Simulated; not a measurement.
A calculation with the unnamed code. Plane-wave DFT: natural occupations of the f shells on orthogonalised atomic orbitals at the end of the run, rising, by spin; atoms or cell relaxed as the task says.

```
cell
1.0
     4.5685    0.0000    0.0000
     0.0000    7.7782    0.0000
     0.0000    0.0000    7.5149
Eu Ge Zn
4 2 6
Direct
  0.0000 0.4503 0.7490
  0.0000 0.5497 0.2490
  0.5000 0.0407 0.7529
  0.5000 0.9593 0.2529
  0.5000 0.3405 0.0572
  0.5000 0.6595 0.5572
  0.0000 0.1612 0.0608
  0.0000 0.8388 0.5608
  0.0000 0.1627 0.4445
  0.0000 0.8373 0.9445
  0.5000 0.3328 0.4357
  0.5000 0.6672 0.9357
```

Starting moments (μB): Eu number 1 7.43, Eu number 2 7.43, Eu number 3 7.42, Eu number 4 7.42; others 0.

- cell charge: 0 e
- spin: collinear
- scf start: atoms
- lower state search: off
- functional: PBE
- wave cutoff: 420 eV
- k mesh: 8, 4, 4
- k shift: 0, 0, 0 mesh steps
- gaussian smearing: 0.05 eV
- task: relax cell and atoms

How are the f shells occupied at the end?



| shell atom | shell element | shell spin | shell occupation 1 (e) | shell occupation 2 (e) | shell occupation 3 (e) | shell occupation 4 (e) | shell occupation 5 (e) | shell occupation 6 (e) | shell occupation 7 (e) |
| --- | --- | --- | --- | --- | --- | --- | --- | --- | --- |
| 1 | Eu | up | 0.94 | 0.96 | 0.97 | 0.97 | 0.97 | 0.98 | 0.99 |
| 1 | Eu | down | 0 | 0 | 0 | 0 | 0 | 0.01 | 0.01 |
| 2 | Eu | up | 0.94 | 0.96 | 0.97 | 0.97 | 0.97 | 0.98 | 0.99 |
| 2 | Eu | down | 0 | 0 | 0 | 0 | 0 | 0.01 | 0.01 |
| 3 | Eu | up | 0.95 | 0.95 | 0.96 | 0.97 | 0.98 | 0.98 | 0.99 |
| 3 | Eu | down | 0 | 0 | 0 | 0 | 0 | 0.01 | 0.01 |
| 4 | Eu | up | 0.95 | 0.95 | 0.96 | 0.97 | 0.98 | 0.98 | 0.99 |
| 4 | Eu | down | 0 | 0 | 0 | 0 | 0 | 0.01 | 0.01 |

Caveats: 4f shell without a U, which puts 4f levels too near the Fermi level; occupations loosely converged; open f or d shells may hold a state above the lowest.

Run time: the PBE cell relaxation behind this (12 atoms in its input) took 3.2 min (wall time) on 8 threads of AMD EPYC 9R45 (Zen 5), with a peak memory of 3 GiB. Command: `dft run input.yaml --threads 8 --pin off --max-ram 14336MiB --backend cpu --events-out ev --progress --plain --runs-dir out`. The host was shared, and the program was a development build.
